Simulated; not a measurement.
OsN3:
```
OsN3
1.0
    3.78833     0.00000     0.00000
    0.00000     3.78833     0.00000
    0.00000     0.00000     3.78833
Os N
1 3
Cartesian
  0.00000   0.00000   0.00000
  0.00000   1.89417   0.00000
  1.89417   0.00000   0.00000
  0.00000   0.00000   1.89417
```

Relaxed with PBEsol. Special points in fractions of this cell's reciprocal vectors: Γ (0.000, 0.000, 0.000); X (0.000, 0.500, 0.000); M (0.500, 0.500, 0.000); R (0.500, 0.500, 0.500).

Q: List the band energies nearest the Fermi level at these points for DFT-PBEsol with PAW potentials.

A: In eV from the Fermi level; about four levels below and three above (degenerate sets whole), none deeper than 8.9 eV; … stands for higher levels left out; points with the same levels are listed once.

```csv
k,below,above
Γ ↑,-0.70 -0.70 -0.70 -0.25 -0.25 -0.25,…
X ↑,-2.32 -1.20 -0.37 -0.37,2.62 2.62 3.01
M ↑,-5.00 -5.00 -2.21 -1.69 -1.69,0.94 2.64 2.64
R ↑,-7.75 -6.79 -6.79 -6.79,0.96 0.96 0.96
Γ ↓,-0.80 -0.80 -0.80 -0.32 -0.32 -0.32,…
X ↓,-2.41 -1.30 -0.45 -0.45,2.55 2.55 2.99
M ↓,-5.03 -5.03 -2.25 -1.78 -1.78,0.82 2.57 2.57
R ↓,-7.77 -6.82 -6.82 -6.82,0.84 0.84 0.84
```

Space group Pm-3m (ReO3 type). The start of the workflow was typed in or built on a structure type; neither database checked (COD, Materials Project) lists it. Whether it is the stable phase at ambient conditions was not checked. The PBEsol relaxation kept the symmetry of its start; its stability against distortions is not shown here. The run is spin-polarised and keeps a small net moment of about 0.15 μB per cell, mostly on N, which splits the ↑ and ↓ levels; it was not shown to be the lowest magnetic state. The cell computed holds one formula unit, so magnetic orders that need a larger cell were not tried. Its formation energy is positive at this level, so the cell may be metastable or incomplete. Scalar-relativistic: spin–orbit coupling is off unless named, which matters more the heavier the elements.

Potentials: the later of the program's two PAW sets.
